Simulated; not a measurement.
Molecular dynamics on a 2×2×1 supercell (16 atoms) of MgSnP2 (ordering on zincblende), relaxed with r2SCAN. Forces come from PBE: constant energy and volume (NVE), velocities drawn at 1300 K, steps of 2 fs. Classical nuclei, no spin polarisation; a few dozen steps show the first response, not equilibrium. The structure comes from a prototype and may be hypothetical.

```yaml
crystal:
  lattice:
    - [8.1695208016, 0.0, 0.0]
    - [0.0, 8.1695208016, 0.0]
    - [0.0, 0.0, 5.9698509217]
  atoms:
    - { symbol: Mg, position: [0.0, 0.0, 0.0] }
    - { symbol: P, position: [0.0, 0.25, 0.2485162052] }
    - { symbol: Sn, position: [0.25, 0.25, 0.5] }
    - { symbol: P, position: [0.25, 0.0, 0.7514837948] }
    - { symbol: Mg, position: [0.0, 0.5, 0.0] }
    - { symbol: P, position: [0.0, 0.75, 0.2485162052] }
    - { symbol: Sn, position: [0.25, 0.75, 0.5] }
    - { symbol: P, position: [0.25, 0.5, 0.7514837948] }
    - { symbol: Mg, position: [0.5, 0.0, 0.0] }
    - { symbol: P, position: [0.5, 0.25, 0.2485162052] }
    - { symbol: Sn, position: [0.75, 0.25, 0.5] }
    - { symbol: P, position: [0.75, 0.0, 0.7514837948] }
    - { symbol: Mg, position: [0.5, 0.5, 0.0] }
    - { symbol: P, position: [0.5, 0.75, 0.2485162052] }
    - { symbol: Sn, position: [0.75, 0.75, 0.5] }
    - { symbol: P, position: [0.75, 0.5, 0.7514837948] }
kpoints:
  mp_grid: { grid: [2, 2, 2] }
hamiltonian:
  xc: pbe
scf:
  occupations: { method: fermi_dirac, width: 0.112 }
md:
  ensemble: nve
  temperature: 1300
  timestep: 2.0
  n_steps: 40
  initial_velocities: maxwell_boltzmann
  seed: 3282
```

Run as `dft run input.yaml --threads 4 --pin off --max-ram 3686MiB --backend cpu --events-out ev --progress --plain --runs-dir out`.

Q: What wall time did it need on 4 threads of Arm Neoverse N1, with other jobs on the host, and how much host memory at the peak?

A: About 3.1 min, with a peak of 1.2 GiB.

```tsv
step	t (fs)	T (K)	free energy F from step 0 (meV/atom)	kinetic energy (meV/atom)	largest force (eV/Å)
0	0	1300	0.0	157.5	0.14
1	2	1287	1.5	156.0	0.39
2	4	1248	6.4	151.2	0.64
3	6	1183	14.2	143.4	0.92
4	8	1098	24.5	133.1	1.22
5	10	997	36.8	120.8	1.51
6	12	886	50.3	107.4	1.78
7	14	773	64.1	93.7	2.03
8	16	664	77.4	80.4	2.23
9	18	565	89.4	68.5	2.38
10	20	484	99.3	58.6	2.48
11	22	423	106.6	51.3	2.56
12	24	386	111.2	46.7	2.62
13	26	371	112.9	45.0	2.62
14	28	379	112.0	45.9	2.59
15	30	404	108.9	48.9	2.52
16	32	443	104.2	53.6	2.43
17	34	490	98.4	59.4	2.31
18	36	542	92.0	65.7	2.20
19	38	594	85.7	72.0	2.09
20	40	642	79.9	77.8	1.99
21	42	683	74.9	82.8	1.93
22	44	716	70.9	86.8	1.89
23	46	738	68.2	89.5	1.88
24	48	750	66.8	90.9	1.91
25	50	751	66.7	91.0	1.95
26	52	741	67.9	89.8	2.01
27	54	722	70.2	87.5	2.07
28	56	695	73.5	84.2	2.13
29	58	661	77.6	80.2	2.18
30	60	623	82.3	75.5	2.21
31	62	581	87.3	70.5	2.23
32	64	539	92.4	65.4	2.21
33	66	499	97.3	60.5	2.23
34	68	463	101.8	56.0	2.40
35	70	432	105.5	52.3	2.52
36	72	408	108.3	49.5	2.59
37	74	393	110.2	47.6	2.61
38	76	384	111.3	46.5	2.58
39	78	382	111.5	46.3	2.50
40	80	385	111.1	46.7	2.39
```

The temperature starts at 1300 K, is lowest at step 13 (371 K, 26 fs) and ends at 385 K. The atoms start on their lattice sites with kinetic energy alone, so much of it first passes into potential energy. The conserved energy stays within 0.39 meV an atom. By the last step the atoms have moved 0.25 Å in the root mean square, the drift of the whole cell taken out, 0.44 Å at most.

Positions (Å) and forces (eV/Å) at step 40:
```
Mg  -0.168   0.085   0.141     0.848   1.308  -0.224
P    0.148   2.468   1.616    -1.208  -2.042   0.253
Sn   2.126   2.159   3.028     0.600  -0.511  -0.185
P    2.042  -0.011   4.365    -0.313   0.582   1.216
Mg   0.041   4.133   0.029     0.034   0.864  -1.077
P   -0.148   6.216   1.382     0.497  -0.780   0.987
Sn   2.050   6.091   3.004    -1.293   0.549  -0.774
P    2.132   4.215   4.555     0.020  -0.771   0.401
Mg   4.267  -0.031  -0.353    -0.329  -0.436   0.215
P    4.194   1.876   1.262    -1.013   0.755   0.545
Sn   5.977   2.129   2.915     1.522  -1.151  -0.437
P    6.362  -0.010   4.281    -0.419  -0.408  -0.061
Mg   4.109   4.139   0.184    -0.228   0.363   0.089
P    4.016   6.312   1.612     1.088  -0.540  -1.102
Sn   6.089   5.821   3.041     0.083   1.393  -0.264
P    6.072   3.856   4.617     0.110   0.825   0.418
```
